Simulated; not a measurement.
Q: Mo2N (anti-anatase, I4_1/amd) is relaxed with the unnamed program at the LDA level (PAW). What lattice parameters of the conventional cell result?

A: a = 4.191 Å, c = 7.907 Å.

Q: Give the free coordinates with the occupied sites.

A: In one choice of origin and axes:

| atom | site | symmetry | x | y | z |
|---|---|---|---|---|---|
| Mo | 8e | 2mm. | 0.0000 | 0.0000 | 0.2392 |
| N | 4b | -4m2 | 0.0000 | 0.0000 | 0.5000 |

Q: Is it a metal or does it have a gap at this level?

A: No gap at this level.

The first step of the workflow began from a Materials Project structure, measured or hypothetical; the Crystallography Open Database files this formula in space group No. 141, but the cells were not matched. Whether it is the stable phase at ambient conditions was not checked. The cell was relaxed with LDA under the symmetry of its start; phonons show weakly imaginary modes. No spin polarisation was allowed. Spin–orbit coupling is left out wherever it is not named.

Potentials: the earlier of the program's two PAW sets. The files were generated under PBE; for other functionals the program regenerates the frozen cores, and for LDA and PBEsol the local potential too.
